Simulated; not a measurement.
P₂W in space group C2/m (No. 12; P on 4i, P on 4i, W on 4i) under volume change, LDA (plane waves, PAW), shape and atoms relaxed at each volume.

| V (Å³/atom) | E − E(relaxed) (meV/atom) | P (GPa) |
|---|---|---|
| 12.939 | 89.6 | 24.41 |
| 13.365 | 37.6 | 14.93 |
| 13.792 | [?] | [?] |
| 14.219 | 0.0 | 0.00 |
| 14.645 | 8.0 | -5.82 |
| 15.072 | [?] | [?] |
| 15.498 | 64.5 | -14.92 |

Problem. Complete the blanks.

Solution. 
- 15.072, E − E(relaxed) (meV/atom): 30.2
- 15.072, P (GPa): -10.75
- 13.792, E − E(relaxed) (meV/atom): 8.9
- 13.792, P (GPa): 6.86

Problem. What does a third-order Birch–Murnaghan fit give for V₀, B₀ and B′?

Solution. V₀ = 14.22 Å³/atom, B₀ = 210 GPa, B′ = 4.4.

The workflow started from a Materials Project entry (that database holds measured and hypothetical structures alike); the Crystallography Open Database files this formula in space group No. 12, but the cells were not matched. Its standing as an ambient phase is unchecked. The LDA relaxation kept the symmetry of its start; whether a distortion lowers the energy is not shown. The run is not spin-polarised. Spin–orbit coupling is left out wherever it is not named.

Potentials: the earlier of the program's two PAW sets. The files were generated under PBE; for other functionals the program regenerates the frozen cores, and for LDA and PBEsol the local potential too.
